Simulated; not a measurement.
Cu8OsC4, a known structure type with other elements, at an estimated volume

```yaml
crystal:
  lattice:
    - [0.00000, 0.00000, 3.45972]
    - [4.54635, -4.54635, 1.72986]
    - [4.54635, 4.54635, -1.72986]
  atoms:
    - { symbol: C, position: [0.42590, 0.80850, 0.66030] }
    - { symbol: C, position: [0.23440, 0.33970, 0.80850] }
    - { symbol: C, position: [0.57410, 0.19150, 0.33970] }
    - { symbol: C, position: [0.76560, 0.66030, 0.19150] }
    - { symbol: Cu, position: [0.66400, 0.56260, 0.89060] }
    - { symbol: Cu, position: [0.22660, 0.10940, 0.56260] }
    - { symbol: Cu, position: [0.33600, 0.43740, 0.10940] }
    - { symbol: Cu, position: [0.77340, 0.89060, 0.43740] }
    - { symbol: Cu, position: [0.36510, 0.65030, 0.38050] }
    - { symbol: Cu, position: [0.01540, 0.61950, 0.65030] }
    - { symbol: Cu, position: [0.63490, 0.34970, 0.61950] }
    - { symbol: Cu, position: [0.98460, 0.38050, 0.34970] }
    - { symbol: Os, position: [0.00000, 0.00000, 0.00000] }
```

Single point with LDA, no spin polarisation. Cutoff 420 eV, PAW datasets, 6×6×6 Γ-centred k mesh, cold filling (width 0.121 eV).

Problem. What do density and ELF say about some of the short contacts?

Solution. C–Cu at 2.03 Å: least valence density 0.62 e/Å³ and ELF 0.33 there. Cu–Cu at 2.22 Å: least valence density 0.49 e/Å³ and ELF 0.21 there. Os–C at 3.05 Å: least valence density 0.15 e/Å³ and ELF 0.22 there. Both are smooth PAW fields, read partly inside the augmentation spheres.

Problem. What happens at the Fermi level?

Solution. It is a metal, with about 9.8 states/eV a cell as the mean within 0.25 eV of the Fermi level, mostly Os d (37 %), C p (30 %) and Cu d (21 %).

Problem. Is it stable against the elements?

Solution. 1.51 eV an atom against the elements' usual phases (free molecules for gases, crystals otherwise, with no correction for O₂ or N₂), so at this geometry it isn't bound against them. Relaxing would lower it.

Problem. Which atom feels the largest force, and which way?

Solution. The largest is on Cu5 (and as large on other atoms): 2.48 eV/Å, components (2.48, -0.15, 0.00). It makes 30° with the line to a nearest neighbour, C4 at 2.03 Å, pointing towards it.

Problem. Is the cell too large or too small?

Solution. The pressure is -7.6 GPa (compression positive), so with the atoms held at these fractions the cell would first shrink; the forces are large, so a full relaxation may end otherwise. The principal stresses -8.3, -7.2, -7.2 GPa differ, so its shape would change too.

Origin: a known structure type with other elements, at an estimated volume, so it need not be a known compound. Caveats: many states at the Fermi level without spin polarisation, so a magnetic state may lie lower; the k mesh is coarse if the cell is a metal; atoms or cell far from equilibrium.

The run behind this (13 atoms in its input) needed 2.9 min of wall time on one thread (processor not recorded). The program was a development build.
